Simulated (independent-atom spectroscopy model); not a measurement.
## X-ray reflectivity of MoS₂ / ZrO₂ / Si₃N₄ / AlN / SrTiO₃

Calculated: specular X-ray reflectivity by Parratt recursion with Névot-Croce roughness and Henke factors; no beam divergence or background; θ is the grazing angle of incidence, not 2θ. Photon energy 10000 eV; layers from the top.

| layer | density (g/cm³) | thickness (nm) | roughness of its top (nm) |
| --- | --- | --- | --- |
| MoS₂ | 4.41 | 12.5 | 0.92 |
| ZrO₂ | 5.3 | 1.87 | 0.62 |
| Si₃N₄ | 2.84 | 4.62 | 0.62 |
| AlN | 3.23 | 2.02 | 0.67 |
| SrTiO₃ | 5.12 | substrate | 0.67 |

(θ (°), log₁₀ R): (0.090, -0.01), (0.130, -0.02), (0.170, -0.03), (0.210, -0.06), (0.250, -0.61), (0.290, -0.74), (0.330, -2.27), (0.370, -1.76), (0.410, -1.59), (0.450, -1.98), (0.490, -3.02), (0.530, -3.24), (0.570, -2.92), (0.610, -3.05), (0.650, -3.08), (0.690, -3.09), (0.730, -3.41), (0.770, -4.53), (0.810, -4.01), (0.850, -3.53), (0.890, -3.55), (0.930, -3.90), (0.970, -4.73), (1.010, -6.19), (1.050, -5.09), (1.090, -4.90), (1.130, -4.73), (1.170, -4.68), (1.210, -4.86), (1.250, -5.29), (1.290, -5.41), (1.330, -5.16), (1.370, -5.15), (1.410, -5.41), (1.450, -5.99), (1.490, -6.87), (1.530, -6.92), (1.570, -7.12), (1.610, -7.17), (1.650, -6.74), (1.690, -6.64), (1.730, -6.79), (1.770, -6.97), (1.810, -6.92), (1.850, -6.87), (1.890, -6.99), (1.930, -7.25), (1.970, -7.52), (2.010, -7.67), (2.050, -7.82), (2.090, -8.11), (2.130, -8.61)

The reflectivity stays below one half from 0.25° on. Away from its ends the grid shows 7 minima deeper than 0.02 in log₁₀ R, and log₁₀ R is -8.6 at 2.13°.
